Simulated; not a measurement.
MgSe (wurtzite, space group No. 186) under volume change, DFT-LDA with PAW potentials, shape and atoms relaxed at each volume.

| V (Å³/atom) | E − E(relaxed) (meV/atom) | P (GPa) | gap on the k-mesh (eV) |
|---|---|---|---|
| 23.025 | 38.0 | 5.78 | 2.93 |
| 23.784 | 16.0 | 3.56 | 2.80 |
| 24.543 | 3.8 | 1.65 | 2.68 |
| 25.302 | 0.0 | 0.00 | 2.55 |
| 26.062 | 3.4 | -1.41 | 2.42 |
| 26.821 | 13.1 | -2.63 | 2.30 |
| 27.580 | 28.0 | -3.66 | 2.19 |

Problem. What does a third-order Birch–Murnaghan fit give for V₀, B₀ and B′?

Solution. V₀ = 25.30 Å³/atom, B₀ = 50.6 GPa, B′ = 4.0.

Problem. How does the gap respond to pressure near equilibrium?

Solution. dE_g/d ln V ≈ -4.1 eV, so dE_g/dP = −(dE_g/d ln V)/B₀ ≈ 82 meV/GPa (for the gap sampled on this mesh).

Space group P6_3mc (wurtzite). The workflow started from a Materials Project entry (that database holds measured and hypothetical structures alike); the Crystallography Open Database copy checked does not list it. COD files the formula under space group No. 225. Whether it is the stable phase at ambient conditions was not checked. The LDA relaxation kept the symmetry of its start; its stability against distortions is not shown here. Spin–orbit coupling is left out wherever it is not named.

Potentials: the earlier of the program's two PAW sets. The files were generated under PBE; for other functionals the program regenerates the frozen cores, and for LDA and PBEsol the local potential too.
